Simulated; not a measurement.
The relaxed structure here is a generated cell of TaAs: the first start was made by placing the elements on the sites of a structure type, and the end was not matched to a known phase here, so it may be hypothetical. Known forms of TaAs include space group No. 109.

One stationary structure of TaAs. Level of theory: PBE (plane waves to 420 eV, PAW, scalar-relativistic).

```xyz
2
Lattice="3.2145 0.0000 0.0000 0.0000 3.2145 0.0000 0.0000 0.0000 3.2145" Properties=species:S:1:pos:R:3 pbc="T T T"
Ta     0.0000     0.0000     0.0000
As     1.6073     1.6073     1.6073
```

Problem. Find the space group and the Wyckoff positions (tolerance 0.01 Å).

Solution. Space group Pm-3m (No. 221); a = 3.2145 Å, b = 3.2145 Å, c = 3.2145 Å, α = 90.00°, β = 90.00°, γ = 90.00°

```json
[
 {"atom": "Ta", "site": "1a", "symmetry": "m-3m", "x": "0.0000", "y": "0.0000", "z": "0.0000"},
 {"atom": "As", "site": "1b", "symmetry": "m-3m", "x": "0.5000", "y": "0.5000", "z": "0.5000"}
]
```

This is the CsCl type.

Problem. Give the shortest distances between elements (the closest pairs, up to four, under 3.6 Å).

Solution. As–Ta 2.78 Å; As–As 3.21 Å; Ta–Ta 3.21 Å.

| Property | Value |
|---|---|
| Volume per atom | 16.61 Å³ |
| Density | 12.79 g/cm³ |
| Band gap | no gap (metallic) |
| Density of states at the Fermi level | about 0.33 states/eV/atom (0.05 eV Fermi–Dirac broadening, 14×14×14 k-mesh) |

No spin polarisation in the result.

The run could not lose the symmetry of its start; a randomly shaken copy of 4 atoms returns to this structure.

All atoms sit on sites fixed by symmetry, so only the cell could relax.
